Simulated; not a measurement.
# How far is this Be6Cr from the hull?

Computed with DFT PBE, scalar-relativistic, plane waves, PAW. Settings: cutoff 420 eV, Γ-centred meshes spaced at most about 0.3 Å⁻¹, and about 0.25 Å⁻¹ or finer for metals (2π included), Gaussian smearing. Spin is collinear.

Energies over the elements count from the elements' standard structures at the same level, with no fitted energy shifts.

These are static total energies at zero pressure. The magnetic state reached may not be the lowest.

The competitors are the elements and 3 reference phases of this chemical system (from databases or known types: Be12Cr, Be2Cr, BeCr), relaxed at the same level; other known phases may be missing.

The candidate was reached from: a relaxed cell, shaken at random and relaxed again.

```
CELL_PARAMETERS angstrom
3.64864 -1.70719 0.00000
3.64864 1.70719 0.00000
-0.18051 0.00000 4.85541
ATOMIC_POSITIONS crystal
Be 0.30999 0.30999 0.81506
Be 0.86265 0.86265 0.53619
Be 0.13735 0.13735 0.46381
Be 0.69001 0.69001 0.18494
Be 0.38721 0.38721 0.26576
Be 0.61279 0.61279 0.73424
Cr 0.00000 0.00000 0.00000
```

Question: Into what would it decompose?

Answer: Its formation energy is 0.076 eV/atom. The lowest competing mixture at this composition is this:

```
phase         space group             source  share of atoms  ΔE_f (eV/atom)
   Be                   -            element          0.5714           0.000
Be2Cr  P6_3/mmc (No. 194)  Materials Project          0.4286          -0.229
```

The mixture lies at -0.098 eV/atom, and the candidate lies 174 meV/atom above it. The candidate matches no cell in the subsets of the Crystallography Open Database and the Materials Project at hand. It is metastable at best. Whether it is a true minimum wasn't tested by phonons. It carries parallel moments up to 1.0 μB.
